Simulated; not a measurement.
Contact silicides: how much Si do they eat?

Candidates compared on computed values. A metal film that reacts with Si consumes substrate; on a shallow junction the depth consumed per thickness of contact matters as much as the driving force.

The yardstick is NiSi2. 10 nm of metal is deposited and fully reacted. All products have no gap at this level.

Computed with a plane-wave PAW program, with an older set of its potentials. volume per atom: PBE, relaxed cell; metal volume, Si volume: PBE, the element in its room-temperature structure; ΔH_f: PBE, 0 K, against the elements in the same set-up, no fitted corrections.

The figures follow from the printed values by these rules: Si consumed = metal thickness × y × V(Si)/V(metal); product = metal thickness × (1 + y) × V/V(metal); ratio = consumed/product; volume change = product/(metal + consumed) − 1.

| crystal | Si atoms per metal atom | V (Å³/atom) | V of the metal (Å³/atom) | V of Si (Å³/atom) | ΔH_f (eV/atom) | Si consumed (nm) | product thickness (nm) | consumed per nm of product | volume change (%) |
|---|---|---|---|---|---|---|---|---|---|
| NiSi (Pnma) | 1.000 | 12.21 | 10.89 | 20.46 | −0.504 | 18.79 | 22.42 | 0.84 | −22 |
| Ni2Si (Pnma) | 0.500 | 11.05 | 10.89 | 20.46 | −0.547 | 9.39 | 15.22 | 0.62 | −22 |
| WSi2 (I4/mmm) | 2.000 | 13.68 | 16.14 | 20.46 | −0.340 | 25.35 | 25.43 | 1.00 | −28 |
| NiSi2 (Fm-3m), reference | 2.000 | 13.45 | 10.89 | 20.46 | −0.353 | 37.58 | 37.05 | 1.01 | −22 |
| MoSi2 (I4/mmm) | 2.000 | 13.58 | 15.78 | 20.46 | −0.495 | 25.93 | 25.82 | 1.00 | −28 |
| ZrSi2 (Cmcm, oS12) | 2.000 | 16.81 | 23.39 | 20.46 | −0.665 | 17.49 | 21.56 | 0.81 | −22 |
| CoSi2 (Fm-3m) | 2.000 | 12.83 | 10.86 | 20.46 | −0.465 | 37.68 | 35.44 | 1.06 | −26 |
| CoSi (P2₁3) | 1.000 | 10.87 | 10.86 | 20.46 | −0.604 | 18.84 | 20.02 | 0.94 | −31 |

Not checked to be the ambient phase: ZrSi2 (Cmcm, oS12). Run without spin polarisation: NiSi, Ni2Si, NiSi2, CoSi2, CoSi. Spin–orbit coupling is left out unless named. No other phase of the formula is at hand at the same level beside ZrSi2 (Cmcm, oS12). ΔH_f counts from the lowest computed solid of each element: Co (P6_3/mmc, ferromagnetic), Mo (Im-3m), Ni (Fm-3m, ferromagnetic), Si (Fd-3m), W (Im-3m), Zr (P6_3/mmc).

Worked for Ni2Si:

Si consumed: 10 × 0.500 × 20.46/10.89 = 9.39 nm; product thickness: 10 × (1 + 0.500) × 11.05/10.89 = 15.22 nm; Si consumed per nm of product: 9.39/15.22 = 0.62; volume change: 100 × (15.22/(10 + 9.39) − 1) = −22 %.

By Si consumed per nm of product (lowest first): Ni2Si (0.62 ± 0.031), ZrSi2 (Cmcm, oS12) (0.81 ± 0.041) ≈ NiSi (0.84 ± 0.042), CoSi (0.94 ± 0.047) ≈ WSi2 (1.00 ± 0.050) ≈ MoSi2 (1.00 ± 0.050) ≈ NiSi2 (1.01 ± 0.051) ≈ CoSi2 (1.06 ± 0.053). The ± follows from allowances picked for this note (volume per atom 4 %, metal volume 4 %, 3 % for the model), carried to first order and added in quadrature; ≈ joins neighbours closer than their two ± added in quadrature. At the edge of that rule, so that a last digit could turn the call: NiSi2 and CoSi. On this figure 4 of 7 candidates do clearly better than the reference.

The trade-off between low Si consumed per nm of product and low ΔH_f leaves these rows undominated: Ni2Si (0.62, −0.547); ZrSi2 (Cmcm, oS12) (0.81, −0.665). The reference is off the front.

Which phase forms first is kinetic; barrier heights, resistivities and agglomeration are not treated. Phases over 50 meV/atom above the lowest one at hand were not drawn (by r²SCAN where it compared them, else by the largest value; a layered or molecular lowest phase counts only with a dispersion term); other phases could lie lower still. Rows are perfect crystals in the structures named, stable or not; films, defects and interfaces will differ. Rows were sampled with a lean to familiar crystals, related or not, whatever their agreement with measurement; tables with many equal figures were not kept. Limits of the draw: ΔH_f under −0.03 eV/atom; for ΔH_f, runs without a dispersion term, no Mn, and elements whose lowest cell is their usual one. As a rule kept out of such tables: 4f compounds, open-shell compounds run without a Hubbard term, cells found unstable in the tests at hand, cells close to a higher symmetry, and runs set to a pressure or over 12 % in volume from the crystal's fullest run.
